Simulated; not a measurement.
AgI (zinc blende)

```xyz
2
Lattice="0.0000 3.2882 3.2882 3.2882 0.0000 3.2882 3.2882 3.2882 0.0000" Properties=species:S:1:pos:R:3 pbc="T T T"
I      4.9323     4.9323     4.9323
Ag     0.0000     0.0000     0.0000
```

The slice is a {111} plane (indices of the conventional cell) through the point (0.000, 0.000, 0.000) (fractional), spanned by u = [100] and v = [-1 2 0] in vectors of this cell: u (4.65 Å) and v (8.05 Å, at 90° to u). It covers one period; positions are fractions (u, v).

Level of theory: r2SCAN (plane waves to 500 eV, PAW, scalar-relativistic). k mesh 9×9×9. These are valence fields of a PAW run, semicore shells included where kept as valence: close to a nucleus they are smooth pseudo fields. AgI was relaxed with its symmetry unable to fall. Spin-orbit coupling is left out, though I is heavy.

Sketch the valence electron density on this plane as a map.


```
|@@%%##++----======----++##%%|
|####++==================++##|
|++++==--====++++++====--==++|
|--------==++++++++++==------|
|::::::--====++++++====--::::|
|......::--====++====--::....|
|    ..::----======----::..  |
|    ....::--======--::....  |
|    ..::--==++++++==--::..  |
|......::==++######++==::....|
|::::::--++##%%@@%%##++--::::|
|--------++##@@@@@@##++------|
|====----++##%%@@%%##++----==|
|==========++######++========|
|++++====--==++++++==--====++|
|++++++==--------------==++++|
|++++====--::::::::::--====++|
|++====--::..........::--====|
|====----::..      ..::----==|
|====--::....      ....::--==|
|++++==--::..      ..::--==++|
|####++==::..........::==++##|
|@@%%##++--::::::::::--++##%%|
|@@@@##++--------------++##@@|
```
Scale: ten equal steps from -2.05 (start of ' ') to 1.32 (end of '@'), in the order ' .:-=+*#%@'. Values: log₁₀ of the valence density in e/Å³. The map has 14 points along u (two characters each, u = 0 at the left) and 24 along v (v = 0 in the bottom row). The scale is logarithmic, as a density can span decades between atoms and voids.
